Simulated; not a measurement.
AuPt$_{2}$:
```yaml
crystal:
  lattice:
    - [4.57932, 0.00000, 0.00000]
    - [-2.28966, 3.96581, 0.00000]
    - [0.00000, 0.00000, 26.00000]
  atoms:
    - { symbol: Au, position: [0.00000, 0.00000, 0.50000] }
    - { symbol: Pt, position: [0.33333, 0.66667, 0.50000] }
    - { symbol: Pt, position: [0.66667, 0.33333, 0.50000] }
```
Free-standing layer in the xy plane with vacuum along z and no interaction between images.

Relaxed with PBE.

**Question.** Tabulate the total density of states from the unnamed program at the PBE level (PAW).

**Answer.** States/eV per cell of 3 atoms, means over 0.25 eV bins, energy of the bin centre from the Fermi level.

```csv
E (eV),total
-7.75,0.00
-7.50,0.46
-7.25,0.51
-7.00,0.53
-6.75,0.57
-6.50,0.62
-6.25,2.85
-6.00,3.42
-5.75,4.28
-5.50,2.67
-5.25,2.26
-5.00,2.09
-4.75,2.03
-4.50,1.05
-4.25,1.04
-4.00,4.51
-3.75,10.07
-3.50,8.45
-3.25,2.47
-3.00,2.31
-2.75,3.97
-2.50,5.78
-2.25,7.71
-2.00,5.58
-1.75,4.07
-1.50,3.21
-1.25,4.26
-1.00,12.34
-0.75,8.87
-0.50,4.14
-0.25,7.19
0.00,7.14
0.25,1.41
0.50,1.40
0.75,1.14
1.00,1.16
1.25,0.67
1.50,0.65
1.75,0.72
2.00,0.86
2.25,0.93
2.50,1.01
2.75,1.16
3.00,1.08
3.25,1.23
3.50,0.82
3.75,1.09
4.00,0.98
4.25,1.09
4.50,1.11
4.75,1.06
```

Space group P6/mmm. The layer was typed in or built on a layer type; whether it exists free-standing was not checked. It is flat by the symmetry kept. Symmetry was held in the PBE relaxation; its stability against distortions is not shown here. The run is not spin-polarised. Spin–orbit coupling is left out wherever it is not named.

Potentials: the later of the program's two PAW sets.
